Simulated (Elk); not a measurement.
An Elk run on DyZr with settings drawn from a wide range, so not all are converged; totals and levels move with the basis, and no second program has checked them. Computed with DFT, LDA (Perdew-Zunger), all-electron APW+lo, Dirac cores, scalar-relativistic bands in Elk 11.2.3 with local patches. Elk's input is in atomic units.

Command: `OMP_NUM_THREADS=1 elk` The run took 0.03 s on 1 thread of Arm Neoverse N1, on a shared host, peak memory 0.04 GiB.

```
tasks
  0
  110
  115
  15
  21

xctype
  2

rgkmax
  6

gmaxvr
  12

lmaxapw
  12

lmaxo
  7

lmaxi
  2

nrmtscf
  2.5

nempty
  4

epspot
  1e-07

epsengy
  1e-05

maxscl
  100

swidth
  0.002

stype
  3

lradstp
  2

mixtype
  3

hmaxvr
  4

reducebf
  0.5

spinpol
  .true.

tforce
  .true.

sppath
  './'

avec
  6.42145479625 0.00000000000 0.00000000000
  -3.21072739813 5.56114298280 0.00000000000
  0.00000000000 0.00000000000 10.23983816452

atoms
  2
  'Dy.in'
  1
  0.000000000000 0.000000000000 0.500000000000   0.000 0.000 -2.000
  'Zr.in'
  1
  0.666666666667 0.333333333333 0.000000000000   0.000 0.000 0.000

ngridk
  6 6 3

plot1d
  9 30
  0.0000000000 0.0000000000 0.0000000000
  0.5000000000 -0.0000000000 0.0000000000
  0.3333333333 0.3333333333 0.0000000000
  0.0000000000 0.0000000000 0.0000000000
  0.0000000000 0.0000000000 0.5000000000
  0.5000000000 -0.0000000000 0.5000000000
  0.3333333333 0.3333333333 0.5000000000
  0.0000000000 0.0000000000 0.5000000000
  0.5000000000 -0.0000000000 0.5000000000
```

Muffin-tin radii in the species files: Dy 2.80, Zr 2.60 bohr.

Structure from Materials Project entry mp-1184123 (possibly hypothetical), not relaxed further.

**Question.** What does the run give?

**Answer.** It refused before any iteration.
```
Error(init0): requested spin-polarised run with spin-unpolarised
 exchange-correlation functional
```
